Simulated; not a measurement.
NaF (rock salt, space group No. 225) at seven volumes, PBE (plane waves, PAW), scaled uniformly. One row is withheld.

| V (Å³/atom) | P (GPa) | gap on the k-mesh (eV) |
|---|---|---|
| 11.817 | ? | ? |
| 12.206 | 3.20 | 6.42 |
| 12.596 | 1.47 | 6.25 |
| 12.986 | 0.01 | 6.09 |
| 13.375 | -1.23 | 5.94 |
| 13.765 | -2.28 | 5.80 |
| 14.154 | -3.17 | 5.67 |

### Question
Fit the shown pressures and predict the withheld one.

### Answer
P = (3/2)B₀(x^(7/2) − x^(5/2))[1 + (3/4)(B′ − 4)(x − 1)] with x = (V₀/V)^(2/3). Least squares on the six rows gives V₀ = 12.988 Å³/atom, B₀ = 44.8 GPa, B′ = 4.51. At V = 11.817, x = 1.0650 and P = 5.24 GPa. The run itself gave 5.24 GPa.

### Question
Do the same for the gap.

### Answer
A parabola in y = ln(V/V₀) gives E_g = 6.09 + (-5.1)y + (3)y² eV; at y = -0.0945 that is 6.60 eV. The run gave 6.60 eV.

Space group Fm-3m (rock salt). The cell was relaxed with PBE under the symmetry of its start.

Potentials: the later of the program's two PAW sets.
